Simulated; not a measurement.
HfTe2:
```
CELL_PARAMETERS angstrom
      3.98017     0.00000     0.00000
     -1.99009     3.44693     0.00000
      0.00000     0.00000     7.20126
ATOMIC_POSITIONS crystal
  Hf 0.00000 0.00000 0.00000
  Te 0.33333 0.66667 0.24580
  Te 0.66667 0.33333 0.75420
```

Relaxed with PBE. Special points in fractions of this cell's reciprocal vectors: Γ (0.000, 0.000, 0.000); M (0.500, 0.000, 0.000); K (0.333, 0.333, 0.000); A (0.000, 0.000, 0.500); L (0.500, 0.000, 0.500); H (0.333, 0.333, 0.500).

Task: List the band energies nearest the Fermi level at these points for plane-wave PAW PBE.

Result: In eV from the Fermi level; about four levels below and three above (degenerate sets whole), none deeper than 8.9 eV; points with the same levels are listed once.

```json
[
 {"k": "Γ", "below": "-4.89 -2.07 -2.07 -0.39", "above": "0.36 0.36 0.81"},
 {"k": "M", "below": "-2.60 -2.28 -2.14 -1.18", "above": "0.10 2.39 2.43"},
 {"k": "K", "below": "-3.56 -3.56 -2.33 -2.33 -2.33", "above": "1.47 2.28 2.28"},
 {"k": "A", "below": "-4.01 -2.18 -2.04 -2.04", "above": "0.25 0.25 0.91 0.91"},
 {"k": "L", "below": "-2.25 -1.42 -0.99 -0.09", "above": "2.39 2.44 3.67"},
 {"k": "H", "below": "-3.71 -3.71 -2.68 -2.05 -2.05", "above": "1.55 1.83 1.83"}
]
```

Space group P-3m1 (CdI2 type). The workflow started from a Materials Project entry (that database holds measured and hypothetical structures alike); the Crystallography Open Database copy checked does not list it. Its standing as an ambient phase is unchecked. The PBE relaxation kept the symmetry of its start; whether a distortion lowers the energy is not shown. The run is not spin-polarised. A crystal of weakly bound layers computed without a dispersion correction: the cell and the soft elastic constants depend strongly on that. Scalar-relativistic: spin–orbit coupling is off unless named, which matters more the heavier the elements.

Potentials: the earlier of the program's two PAW sets.
